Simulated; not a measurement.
An input:

Input:
```yaml
crystal:
  lattice:
    - [5.1814296515, 2.9914998041, 3.9765918292]
    - [-5.1814296515, 2.9914998041, 3.9765918292]
    - [0.0, -5.9829996081, 3.9765918292]
  atoms:
    - { symbol: Te, position: [0.2849001378, 0.2849001378, 0.2849001378] }
    - { symbol: Te, position: [0.7150998622, 0.7150998622, 0.7150998622] }
    - { symbol: Te, position: [0.8843599862, 0.6173824717, 0.2375231149] }
    - { symbol: Te, position: [0.1156400138, 0.3826175283, 0.7624768851] }
    - { symbol: Te, position: [0.2375231149, 0.8843599862, 0.6173824717] }
    - { symbol: Te, position: [0.7624768851, 0.1156400138, 0.3826175283] }
    - { symbol: Te, position: [0.6173824717, 0.2375231149, 0.8843599862] }
    - { symbol: Te, position: [0.3826175283, 0.7624768851, 0.1156400138] }
    - { symbol: Mo, position: [0.9532642617, 0.2502324133, 0.0816633149] }
    - { symbol: Mo, position: [0.0467357383, 0.7497675867, 0.9183366851] }
    - { symbol: Mo, position: [0.0816633149, 0.9532642617, 0.2502324133] }
    - { symbol: Mo, position: [0.9183366851, 0.0467357383, 0.7497675867] }
    - { symbol: Mo, position: [0.2502324133, 0.0816633149, 0.9532642617] }
    - { symbol: Mo, position: [0.7497675867, 0.9183366851, 0.0467357383] }
kpoints:
  mp_grid: { grid: [6, 6, 6] }
hamiltonian:
  xc: r2scan
  pseudopotentials: { kind: paw }
scf:
  occupations: { method: gaussian, width: 0.05 }
relax:
  f_tol: 0.002
  max_steps: 60
  cell: { stress_tol: 0.008 }
output: { eigenvalues: true }
```

### Question
How many symmetry operations and irreducible k-points will the run report?

### Answer
6 operations, 40 of 216 k-points.

### Question
With a cutoff of 500 eV, how many plane waves at Γ?

### Answer
9339.

It took around 13 core-minutes (rough) on shared server cores.

Space group R-3. The first step of the workflow began from a Materials Project structure, measured or hypothetical; the Crystallography Open Database files this formula in space group No. 148, but the cells were not matched. Its standing as an ambient phase is unchecked. Symmetry was held in the r²SCAN relaxation; whether a distortion lowers the energy is not shown. The run is not spin-polarised. Scalar-relativistic: spin–orbit coupling is off unless named, which matters more the heavier the elements.

Potentials: the later of the program's two PAW sets.

The program is a plane-wave DFT code.
